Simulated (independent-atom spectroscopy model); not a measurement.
**X-ray fluorescence of Th₂AlH₄**

Material: Th₂AlH₄, density 8.656 g/cm³ (from a DFT-relaxed cell). Calculated with the Sherman equation for a thick sample under monochromatic light: primary fluorescence only, ideal detector. Only a fixed set of main lines is modelled (Kα, Kβ; from Sc Lℓ, Lη, Lα, Lβ1-4,6,15, Lγ1-3; from Gd Mα and Mβ, which are rough), and Siegbahn partners within 80 eV are merged at their weighted mean. Lines under 1 keV or 0.3 % are left out.

Input settings:

```yaml
task: "xrf"
elements: ["Th", "Al", "H"]
counts: [2, 1, 4]
density: 8.656   # g/cm^3
photon_energy: 22.163   # keV
incidence_angle: 45   # deg
take_off_angle: 45   # deg
```

Conditions: 22.163 keV photons, incidence 45°, take-off 45° from the surface.

| energy (keV) | assignment | relative intensity | depth (μm) |
| --- | --- | --- | --- |
| 2.996 | Th Mα1,2 | 4.1 | 1.0 |
| 3.147 | Th Mβ | 3.1 | 1.1 |
| 11.118 | Th Lℓ | 5.4 | 4.1 |
| 12.809 | Th Lα2 | 11.2 | 5.0 |
| 12.968 | Th Lα1 | 100.0 | 5.1 |
| 14.511 | Th Lη | 2.1 | 5.8 |
| 14.970 | Th Lβ6 | 2.0 | 6.0 |
| 15.619 | Th Lβ2,15 | 28.3 | 6.3 |
| 15.641 | Th Lβ4 | 6.7 | 6.3 |
| 16.202 | Th Lβ1 | 85.0 | 6.5 |
| 16.426 | Th Lβ3 | 4.3 | 4.4 |
| 18.980 | Th Lγ1 | 15.8 | 5.4 |
| 19.304 | Th Lγ2 | 1.6 | 5.5 |
| 19.505 | Th Lγ3 | 1.7 | 5.6 |

The depth is the 1/e sampling depth of each line in this geometry.

No peak is listed for Al, H: its lines are not excited, lie outside the range or fall under the cut.
